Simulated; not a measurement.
# Trial inputs on CaMg

All trials start from this input:

```yaml
crystal:
  lattice:
    - [3.6681185438, 0.0, 0.0]
    - [-1.8340592719, 3.176683843, 0.0]
    - [0.0, 0.0, 5.622298]
  atoms:
    - { symbol: Ca, position: [0.0, 0.0, 0.5] }
    - { symbol: Mg, position: [0.66666667, 0.33333333, 0.0] }
basis:
  ecutwfc: 420
kpoints:
  mp_grid: { grid: [6, 6, 4] }
hamiltonian:
  xc: pbe
scf:
  occupations: { method: gaussian, width: 0.1 }
output:
  forces: true
  stress: true
  eigenvalues: true
```

Command:

```bash
dft run input.yaml --threads 1 --pin off --max-ram 1331MiB --backend cpu --events-out ev --progress --plain --runs-dir out
```

The run converges in 7 SCF iterations on 21 irreducible k-points: pressure 0.01 GPa, no gap.

The inputs are trials, many of them unsound on purpose. Their numbers show the effect of the settings and aren't properties of the material. Each trial's input is given as a difference from the reference's; energies are extrapolated to zero smearing where there is one, and pressure is positive in compression. Charged cells sit in a uniform background, and their pressures hang on that convention.

Trial 1:

```diff
-basis:
-  ecutwfc: 420
+basis: {}
 scf:
+  max_iter: 63
+magnetisation:
+  spin_polarized: true
```

The program refuses the input:

```text
Error: YAML parse error: error: line 21 column 1: unknown field `magnetisation`, expected one of crystal, accuracy, basis, kpoints, hamiltonian, magnetization, projection, total_charge, correlation, batch, efield, external_charges, scf, relax, neb, saddle, md, ramp, phonons, dielectric, real_time …
```

Next try, without the unknown key:

```diff
-magnetisation:
-  spin_polarized: true
```

The run converges in 7 SCF iterations on 21 irreducible k-points: the reference's energy to 0.01 meV per atom, pressure 0.01 GPa, no gap.

Trial 2 (volume scaled):

```diff
 crystal:
   lattice:
-    - [3.6681185438, 0.0, 0.0]
-    - [-1.8340592719, 3.176683843, 0.0]
-    - [0.0, 0.0, 5.622298]
+    - [3.9930670176, 0.0, 0.0]
+    - [-1.9965335088, 3.4580974762, 0.0]
+    - [0.0, 0.0, 6.1203618255]
+total_charge: 0.1
 kpoints:
-  mp_grid: { grid: [6, 6, 4] }
+  mp_grid: { grid: [1, 1, 4] }
 scf:
+  self_checks: high
 output:
+  populations: true
```

The run converges in 7 SCF iterations on 3 irreducible k-points: pressure -8.34 GPa (with the neutralising background of the charged cell), no gap.

Trial 3:

```diff
 crystal:
+  symmetry: { detect: false }
-basis:
-  ecutwfc: 420
+basis: {}
 kpoints:
-  mp_grid: { grid: [6, 6, 4] }
+  mp_grid: { kspacing: 0.84 }
 scf:
-  occupations: { method: gaussian, width: 0.1 }
+  occupations: { method: methfessel_paxton, width: 0.12 }
+  n_extra_bands: 8
+  max_iter: 300
```

The run converges in 6 SCF iterations on 10 irreducible k-points: energy 124 meV per atom above the reference, pressure 0.09 GPa, no gap.

Trial 4:

```diff
 hamiltonian:
-  xc: pbe
+  xc: pw92
 scf:
-  occupations: { method: gaussian, width: 0.1 }
+  occupations: { method: fermi_dirac, width: "1000 K" }
```

The run converges in 6 SCF iterations on 21 irreducible k-points: pressure -1.77 GPa, no gap.

Trial 5 (origin moved):

```diff
 crystal:
   atoms:
-    - { symbol: Ca, position: [0.0, 0.0, 0.5] }
-    - { symbol: Mg, position: [0.66666667, 0.33333333, 0.0] }
+    - { symbol: Ca, position: [0.266, 0.691, 0.98] }
+    - { symbol: Mg, position: [0.9326666667, 1.0243333333, 0.48] }
 basis:
+  xc_grid: 1
 scf:
-  occupations: { method: gaussian, width: 0.1 }
+  occupations: { method: cold, width: "0.02 Ry" }
```

The run converges in 8 SCF iterations on 21 irreducible k-points: energy 5.88 meV per atom above the reference, pressure 0.07 GPa, no gap.

Trial 6:

```diff
 scf:
-  occupations: { method: gaussian, width: 0.1 }
+  occupations: { method: tetrahedron }
+  convergence: { dr2_threshold: "1e-11 eV" }
```

The run converges in 10 SCF iterations on 21 irreducible k-points: energy 0.82 meV per atom above the reference, pressure -0.09 GPa, no gap. It warns that the printed bands weren't solved further after the SCF; that forces and stress under tetrahedra may miss the energy's slope.

Run times: 7 of the runs behind this (inputs of 2 atoms) took 1.9 to 4 s of wall time each (median 3.1 s), on one thread (processor not recorded). The program was a development build.
